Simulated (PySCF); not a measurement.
# What different calculations give for CH4Cd (SMILES [CH3][CdH])

| quantity | value | level | conditions |
|---|---|---|---|
| dipole moment | 0.48 D | PBE/def2-TZVPD, PySCF | [1] |
| dipole moment | 0.48 D | r2SCAN/def2-TZVPD, PySCF | [1] |
| highest occupied level | -6.15 eV | PBE/def2-TZVPD, PySCF | [1] |
| highest occupied level | -6.35 eV | r2SCAN/def2-TZVPD, PySCF | [1] |
| mean static polarisability | 50.4 bohr³ | PBE/def2-TZVPD, PySCF | [1] |
| mean static polarisability | 49.2 bohr³ | r2SCAN/def2-TZVPD, PySCF | [1] |
| orbital gap | 5.08 eV | PBE/def2-TZVPD, PySCF | [1] |
| orbital gap | 5.67 eV | r2SCAN/def2-TZVPD, PySCF | [1] |

[1] gas phase, geometry B3LYP-D3(BJ)/def2-TZVP.

Each value carries the errors of the level beside it; levels differ from row to row.
